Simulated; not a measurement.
Cs2KYCl6 in space group Fm-3m (No. 225; K on 4b, Cs on 8c, Y on 4a, Cl on 24e) at seven volumes, the unnamed program at the LDA level (PAW), atoms relaxed at each in a fixed cubic cell. One row is withheld.

```csv
V (Å³/atom),P (GPa),gap on the k-mesh (eV)
28.840,2.93,4.99
29.791,1.76,5.00
30.742,0.80,5.02
31.692,0.00,5.03
32.643,?,?
33.594,-1.18,4.91
34.545,-1.61,4.83
```

**Question.** Fit the shown pressures and predict the withheld one.

**Answer.** P = (3/2)B₀(x^(7/2) − x^(5/2))[1 + (3/4)(B′ − 4)(x − 1)] with x = (V₀/V)^(2/3). Least squares on the six rows gives V₀ = 31.698 Å³/atom, B₀ = 23.8 GPa, B′ = 5.58. At V = 32.643, x = 0.9806 and P = -0.64 GPa. The run itself gave -0.65 GPa.

**Question.** Do the same for the gap.

**Answer.** A parabola in y = ln(V/V₀) gives E_g = 5.01 + (-0.9)y + (-13)y² eV; at y = 0.0294 that is 4.97 eV. The run gave 5.00 eV. The shown gaps rise slowly up to V₀ and fall much faster beyond it, as when another band takes over as a band edge; a single parabola smooths over such a bend, so its coefficients are no deformation potentials.

The workflow started from a Materials Project entry (that database holds measured and hypothetical structures alike); the Crystallography Open Database copy checked does not list it. Its standing as an ambient phase is unchecked. The LDA relaxation kept the symmetry of its start. At this level the phase is dynamically unstable (imaginary phonons). No spin polarisation was allowed. Scalar-relativistic: spin–orbit coupling is off unless named, which matters more the heavier the elements.

Potentials: the later of the program's two PAW sets.
